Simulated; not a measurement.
The relaxed structure here is a generated cell of P: the first start was made by placing the elements on the sites of a structure type, and the end was not matched to a known phase here, so it may be hypothetical. Known forms of P include space group No. 64.

One stationary structure of P. Space group Pm-3n (No. 223). Level of theory: r2SCAN (plane waves to 500 eV, PAW, scalar-relativistic).

Space group Pm-3n (No. 223); a = 4.918 Å, b = 4.918 Å, c = 4.918 Å, α = 90.00°, β = 90.00°, γ = 90.00°

```csv
atom,site,symmetry,x,y,z
P,6c,-4m.2,0.0000,0.5000,0.2500
P,2a,m-3.,0.0000,0.0000,0.0000
```

| Quantity | Result |
|---|---|
| Volume per atom | 14.87 Å³ |
| Band gap | zero (metallic) |
| Density of states at the Fermi level | about 0.53 states/eV/atom (0.05 eV Fermi–Dirac broadening, 10×10×10 k-mesh) |
| Shortest distances | P–P 2.46 Å |
| k-mesh | 10×10×10 |

No spin polarisation in the result.

The run could not lose the symmetry of its start, so the end can be a saddle point.

All atoms sit on sites fixed by symmetry, so only the cell could relax.
